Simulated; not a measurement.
**Two-dimensional FGe, first-principles data**

FGe:
```
FGe
1.0
    4.16883     0.00000     0.00000
   -2.08442     3.61031     0.00000
    0.00000     0.00000    34.00000
Ge F
2 2
Cartesian
  0.00000   2.40688  16.70043
  2.08442   1.20344  17.29957
  0.00000   2.40688  14.95628
  2.08442   1.20344  19.04372
```
Free-standing layer in the xy plane with vacuum along z and no interaction between images.

Method: r²SCAN+D4 in a plane-wave PAW code. Lattice and atoms are relaxed at this level; other levels are named.

### Structure

```yaml
In-plane lattice: a = 4.169 Å
distance_between_the_outermost_nuclei: 4.09 Å
```

### Electronic structure

```yaml
band_gap: 0.38 eV (direct)
valence_band_maximum: at Γ
conduction_band_minimum: at Γ
Ionisation potential (Kohn–Sham): 7.22 eV
Electron affinity (Kohn–Sham): 6.84 eV
Electron effective mass, in the valley at Γ: 0.024 mₑ
Hole effective mass, in the valley at Γ: "band 1: 0.58 mₑ; band 2: 0.024 mₑ"
Electron effective mass with spin–orbit coupling, in the valley at Γ: 0.023 mₑ
Hole effective mass with spin–orbit coupling, in the valley at Γ: 0.036 mₑ
Gap with spin–orbit coupling: 0.29 eV
HSE06 gap on the r²SCAN+D4 cell: 0.89 eV
HSE06 ionisation potential: 7.61 eV
```

### Charges

```yaml
bader_charges: Ge +0.70, F -0.70 e
```

Space group P-3m1 (capped honeycomb (chair)-type). The layer was typed in or built on a layer type; whether it exists free-standing was not checked. The cell was relaxed with r²SCAN+D4 under the symmetry of its start; its stability against distortions is not shown here. Scalar-relativistic: spin–orbit coupling is off unless named, which matters more the heavier the elements.

Potentials: the later of the program's two PAW sets.
